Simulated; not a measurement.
An input:

Input:
```yaml
crystal:
  lattice:
    - [3.3293607696, 0.0, 0.0]
    - [-1.6646803848, 2.8833110048, 0.0]
    - [0.0, 0.0, 10.8483593398]
  atoms:
    - { symbol: Hg, position: [0.0, 0.0, 0.0] }
    - { symbol: Hg, position: [0.0, 0.0, 0.5] }
    - { symbol: Hg, position: [0.3333333333, 0.6666666667, 0.25] }
    - { symbol: Hg, position: [0.6666666667, 0.3333333333, 0.75] }
kpoints:
  mp_grid: { grid: [14, 14, 4] }
hamiltonian:
  xc: r2scan
  dispersion: d4
  pseudopotentials: { kind: paw }
scf:
  occupations: { method: gaussian, width: 0.1 }
relax:
  f_tol: 0.01
  max_steps: 60
  cell: { stress_tol: 0.008 }
output: { eigenvalues: true }
```

How many symmetry operations and irreducible k-points will the run report?

24 operations, 72 of 784 k-points.

With a cutoff of 500 eV, how many plane waves at Γ?

2619.

It took roughly 4 core-minutes on shared server cores.

Space group P6_3/mmc (dhcp (α-La type)). The workflow started from a Materials Project entry (that database holds measured and hypothetical structures alike); the Crystallography Open Database copy checked does not list it. It is not the usual solid phase (space group No. 166). The r²SCAN+D4 relaxation kept the symmetry of its start; its stability against distortions is not shown here. The substance is a gas or liquid at ambient conditions. The pairwise dispersion correction was not fitted to metals. Spin–orbit coupling is left out wherever it is not named.

Potentials: the later of the program's two PAW sets.

The program is a plane-wave DFT code.
